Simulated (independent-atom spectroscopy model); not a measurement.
Model calculation of the refractive index n = 1 − δ + i β from Henke atomic scattering factors, independent atoms; the tables cover 30 eV to 30 keV.

The intended calculation: NdCo₂Si₂, density 6.802 g/cm³, photon energy 2293.2 eV.

Question: This was typed. What does the program do?

```yaml
formula: NdCo2Si2
density: -6.802   # g/cm3
photon_energy: 2293.2   # eV
```

Answer: It refuses the input: density must be positive. The density has a minus sign. The sound input gives δ = 2.278e-04 and β = 5.142e-05.
